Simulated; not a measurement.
Geometry optimisation: input, command and trajectory.

```yaml
crystal:
  lattice:
    - [-4.0614103593, 0.0, 4.0613885353]
    - [0.0, 4.0614103593, -4.0613885353]
    - [0.0, -4.0614103593, -4.0613885353]
  atoms:
    - { symbol: Ti, position: [0.0, 0.0, 0.5] }
    - { symbol: Ti, position: [0.0, 0.5, 0.0] }
    - { symbol: Ti, position: [0.5, 0.0, 0.0] }
    - { symbol: Si, position: [0.5, 0.5, 0.5] }
    - { symbol: Si, position: [0.5, 0.5, 0.0] }
    - { symbol: Si, position: [0.5, 1.0, 0.5] }
    - { symbol: Ag, position: [1.0, 0.5, 0.5] }
    - { symbol: Ag, position: [1.0, 0.0, 0.0] }
basis:
  ecutwfc: 420
kpoints:
  mp_grid: { grid: [10, 10, 10] }
hamiltonian:
  xc: pbe
scf:
  occupations: { method: gaussian, width: 0.1 }
output:
  forces: true
  stress: true
  eigenvalues: true
relax:
  adjacent_minimum: "off"
  f_tol: 0.015
  max_steps: 60
  cell: { stress_tol: 0.15 }
```

```bash
dft run input.yaml --threads 1 --pin off --max-ram 2560MiB --backend cpu --events-out ev --progress --plain --runs-dir out
```

The calculation used DFT PBE, scalar-relativistic, plane waves, PAW.

Of 5 frames 5 are shown, positions in Å and forces in eV/Å; the SCF threshold varies from step to step. Steps run on the plane waves of an earlier cell, with a Pulay correction in the pressure. The basis is chosen afresh for the last frame, the zero of the energies, and at times for earlier ones too; energy and pressure step there, also at an unchanged geometry.

```xyz
8
Lattice="-4.0614 0.0000 4.0614 0.0000 4.0614 -4.0614 0.0000 -4.0614 -4.0614" Properties=species:S:1:pos:R:3:forces:R:3 pbc="T T T" step=1 free_energy_over_end_meV_per_atom=46.41 pressure_GPa=-7.77
Ti    0.0000   -2.0307   -2.0307    0.0000    0.0000    0.0000
Ti    0.0000    2.0307   -2.0307    0.0000    0.0000    0.0000
Ti   -2.0307    0.0000    2.0307    0.0000    0.0000    0.0000
Si   -2.0307    0.0000   -2.0307    0.0000    0.0000    0.0000
Si   -2.0307    2.0307    0.0000    0.0000    0.0000    0.0000
Si   -2.0307    2.0307   -4.0614    0.0000    0.0000    0.0000
Ag   -4.0614    0.0000    0.0000    0.0000    0.0000    0.0000
Ag   -4.0614    0.0000    4.0614    0.0000    0.0000    0.0000
8
Lattice="-3.8635 0.0000 3.9848 0.0000 3.9874 -3.9848 0.0000 -3.9874 -3.9848" Properties=species:S:1:pos:R:3:forces:R:3 pbc="T T T" step=2 free_energy_over_end_meV_per_atom=4.90 pressure_GPa=1.43
Ti    0.0000   -1.9937   -1.9924    0.0000    0.0000    0.0000
Ti    0.0000    1.9937   -1.9924    0.0000    0.0000    0.0000
Ti   -1.9317    0.0000    1.9924    0.0000    0.0000    0.0000
Si   -1.9317    0.0000   -1.9924    0.0000    0.0000    0.0000
Si   -1.9317    1.9937    0.0000    0.0000    0.0000    0.0000
Si   -1.9317    1.9937   -3.9848    0.0000    0.0000    0.0000
Ag   -3.8635    0.0000    0.0000    0.0000    0.0000    0.0000
Ag   -3.8635    0.0000    3.9848    0.0000    0.0000    0.0000
8
Lattice="-3.7831 0.0000 4.0494 0.0000 4.0377 -4.0494 0.0000 -4.0377 -4.0494" Properties=species:S:1:pos:R:3:forces:R:3 pbc="T T T" step=3 free_energy_over_end_meV_per_atom=-0.26 pressure_GPa=0.17
Ti    0.0000   -2.0188   -2.0247    0.0000    0.0000    0.0000
Ti    0.0000    2.0188   -2.0247    0.0000    0.0000    0.0000
Ti   -1.8915    0.0000    2.0247    0.0000    0.0000    0.0000
Si   -1.8915    0.0000   -2.0247    0.0000    0.0000    0.0000
Si   -1.8915    2.0188    0.0000    0.0000    0.0000    0.0000
Si   -1.8915    2.0188   -4.0494    0.0000    0.0000    0.0000
Ag   -3.7831    0.0000    0.0000    0.0000    0.0000    0.0000
Ag   -3.7831    0.0000    4.0494    0.0000    0.0000    0.0000
8
Lattice="-3.7808 0.0000 4.0558 0.0000 4.0392 -4.0558 0.0000 -4.0392 -4.0558" Properties=species:S:1:pos:R:3:forces:R:3 pbc="T T T" step=4 free_energy_over_end_meV_per_atom=-0.28 pressure_GPa=-0.01
Ti    0.0000   -2.0196   -2.0279    0.0000    0.0000    0.0000
Ti    0.0000    2.0196   -2.0279    0.0000    0.0000    0.0000
Ti   -1.8904    0.0000    2.0279    0.0000    0.0000    0.0000
Si   -1.8904    0.0000   -2.0279    0.0000    0.0000    0.0000
Si   -1.8904    2.0196    0.0000    0.0000    0.0000    0.0000
Si   -1.8904    2.0196   -4.0558    0.0000    0.0000    0.0000
Ag   -3.7808    0.0000    0.0000    0.0000    0.0000    0.0000
Ag   -3.7808    0.0000    4.0558    0.0000    0.0000    0.0000
8
Lattice="-3.7808 0.0000 4.0558 0.0000 4.0392 -4.0558 0.0000 -4.0392 -4.0558" Properties=species:S:1:pos:R:3:forces:R:3 pbc="T T T" step=5 free_energy_over_end_meV_per_atom=0.00 pressure_GPa=-0.01
Ti    0.0000   -2.0196   -2.0279    0.0000    0.0000    0.0000
Ti    0.0000    2.0196   -2.0279    0.0000    0.0000    0.0000
Ti   -1.8904    0.0000    2.0279    0.0000    0.0000    0.0000
Si   -1.8904    0.0000   -2.0279    0.0000    0.0000    0.0000
Si   -1.8904    2.0196    0.0000    0.0000    0.0000    0.0000
Si   -1.8904    2.0196   -4.0558    0.0000    0.0000    0.0000
Ag   -3.7808    0.0000    0.0000    0.0000    0.0000    0.0000
Ag   -3.7808    0.0000    4.0558    0.0000    0.0000    0.0000
```

It took 4.8 min on 1 thread of Arm Neoverse V2, on a shared host, peak memory 1 GiB.